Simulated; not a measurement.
TlI:
```
CELL_PARAMETERS angstrom
      2.31734    -6.49364     0.00000
      2.31734     6.49364     0.00000
      0.00000     0.00000     5.23350
ATOMIC_POSITIONS crystal
  Tl 0.39270 0.60730 0.75000
  Tl 0.60730 0.39270 0.25000
  I  0.13624 0.86376 0.75000
  I  0.86376 0.13624 0.25000
```

Relaxed with r²SCAN+D4. Special points in fractions of this cell's reciprocal vectors: Γ (0.000, 0.000, 0.000); Y (-0.500, 0.500, 0.000); C0 (-0.282, 0.718, 0.000); Σ0 (0.282, 0.282, 0.000); Z (0.000, 0.000, 0.500); A0 (0.282, 0.282, 0.500); E0 (-0.282, 0.718, 0.500); T (-0.500, 0.500, 0.500); S (0.000, 0.500, 0.000); R (0.000, 0.500, 0.500).

Task: List the band energies nearest the valence-band maximum at these points for DFT-r²SCAN+D4 with PAW potentials.

Result: In eV from the valence-band maximum; about four levels below and three above (degenerate sets whole), none deeper than 8.9 eV; points with the same levels are listed once.

| k | below | above |
|---|---|---|
| Γ | -1.24 -1.16 -1.15 -0.73 | 4.96 5.25 5.39 |
| Y | -1.62 -0.80 -0.79 -0.45 | 3.00 4.66 4.84 |
| C0 | -1.10 -0.95 -0.60 -0.31 | 2.81 2.86 2.97 |
| Z | -0.86 -0.86 -0.09 -0.09 | 3.33 3.33 4.28 4.28 |
| A0 | -1.69 -1.69 -0.94 -0.94 | 3.93 3.93 5.75 5.75 |
| T | -0.76 -0.76 -0.10 -0.10 | 2.69 2.69 4.71 4.71 |
| S | -1.16 -1.00 -0.80 -0.28 | 2.90 2.97 3.05 |
| R | -2.20 -2.20 -0.86 -0.86 | 4.12 4.12 5.42 5.42 |

Space group Cmcm. The workflow started from a Materials Project entry (that database holds measured and hypothetical structures alike); the Crystallography Open Database files this formula in space group No. 63, but the cells were not matched. Whether it is the stable phase at ambient conditions was not checked. The cell was relaxed with r²SCAN+D4 under the symmetry of its start; its stability against distortions is not shown here. Spin–orbit coupling is left out wherever it is not named.

Potentials: the later of the program's two PAW sets.
